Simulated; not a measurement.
The calculation used an electronic-structure code, DFT PBE, scalar-relativistic, plane waves, PAW. All cells share a 420 eV cutoff and Γ-centred k meshes spaced about 0.3 Å⁻¹ or finer (0.25 for metals, 2π included). No spin polarisation.

Energies over the elements count from the elements' standard structures at the same level, with no fitted energy shifts.

All energies are static (0 K, no zero-point motion).

The competitors are the elements and 12 reference phases of this chemical system (from databases or known types, among them Ti2B, Ti3B, Ti3B4, TiB, TiB2, ZrB, ZrB12, ZrB2), relaxed at the same level; other known phases may be missing.

Problem. Suggest a crystal containing Zr, Ti and B that lies within 0.1 eV/atom of the hull of database phases or under it, and is metallic.

Solution. Zr₃TiB₄, space group P-6m2 (No. 187), at -0.742 eV/atom against the elements, with no gap on its mesh. Zr on a site of symmetry 3m has 6 B at 2.51 Å, 6 Zr at 3.12 Å, 3 Zr at 3.32 Å and 1 Ti at 3.34 Å; Zr on a site of symmetry -6m2 has 6 Zr at 3.12 Å and 6 Zr at 3.32 Å; Ti has 12 B at 2.40–2.41 Å, 6 Ti at 3.12 Å and 2 Zr at 3.34 Å; around B on its first site lie 3 B at 1.80 Å, 3 Ti at 2.40 Å and 3 Zr at 2.51 Å; 1 more site not described.

```xyz
8
Lattice="3.1244 0.0000 0.0000 -1.5622 2.7058 0.0000 0.0000 0.0000 12.2560" Properties=species:S:1:pos:R:3 pbc="T T T"
Zr    0.0000    0.0000    8.9149
Zr    0.0000    0.0000    3.3411
Zr    0.0000    1.8039    6.1280
Ti    0.0000    0.0000    0.0000
B     0.0000    1.8039   10.6660
B     1.5622    0.9019   10.6625
B     0.0000    1.8039    1.5900
B     1.5622    0.9019    1.5934
```

The lowest competing mixture:

```json
{"phase": "Zr", "space group": "-", "source": "element", "share of atoms": "0.2083", "ΔE_f (eV/atom)": "-0.0009"}
{"phase": "Ti3B4", "space group": "Immm (No. 71)", "source": "Materials Project", "share of atoms": "0.2917", "ΔE_f (eV/atom)": "-0.942"}
{"phase": "ZrB2", "space group": "P6/mmm (No. 191)", "source": "COD", "share of atoms": "0.5000", "ΔE_f (eV/atom)": "-1.020"}
```

The lowest database cell of Zr (-0.0009) lies slightly below the reference, hence the non-zero entry.

The candidate lies 43 meV/atom above it (42 meV/atom from unrounded values). The candidate matches no cell in the subsets of the Crystallography Open Database and the Materials Project at hand. Such a margin is small enough for a metastable phase. Phonons aren't part of this comparison. It holds B–B nets (shortest 1.80 Å). The answer needn't be unique; the calculation gave this one.
